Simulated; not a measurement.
Given:

FeTeAs:
```cif
data_As4Fe4Te4
_chemical_formula_sum 'Fe4 Te4 As4'
_space_group_name_H-M_alt 'P 1'
_space_group_IT_number 1
_cell_length_a 6.20162
_cell_length_b 6.10227
_cell_length_c 6.22670
_cell_angle_alpha 90.000
_cell_angle_beta 114.133
_cell_angle_gamma 90.000
loop_
_space_group_symop_operation_xyz
  'x, y, z'
loop_
_atom_site_label
_atom_site_type_symbol
_atom_site_fract_x
_atom_site_fract_y
_atom_site_fract_z
_atom_site_occupancy
Fe1 Fe 0.28539 0.99064 0.29223 1
Fe2 Fe 0.71461 0.00936 0.70777 1
Fe3 Fe 0.71461 0.49064 0.20777 1
Fe4 Fe 0.28539 0.50936 0.79223 1
Te1 Te 0.15359 0.37156 0.36582 1
Te2 Te 0.84641 0.62844 0.63418 1
Te3 Te 0.84641 0.87156 0.13418 1
Te4 Te 0.15359 0.12844 0.86582 1
As1 As 0.35696 0.64778 0.16242 1
As2 As 0.64304 0.35222 0.83758 1
As3 As 0.64304 0.14778 0.33758 1
As4 As 0.35696 0.85222 0.66242 1
```

This is the r²SCAN-relaxed structure.

Task: All from the unnamed program at the r²SCAN level (PAW), unless another level is named. Estimate the Bader charges.

Result: Fe +0.27, Te -0.07, As -0.20 e.

Space group P2_1/c. The workflow started from a Materials Project entry (that database holds measured and hypothetical structures alike); the Crystallography Open Database copy checked does not list it. Its standing as an ambient phase is unchecked. The cell was relaxed with r²SCAN under the symmetry of its start; whether a distortion lowers the energy is not shown. No spin polarisation was allowed. Spin–orbit coupling is left out wherever it is not named.

Potentials: the later of the program's two PAW sets.
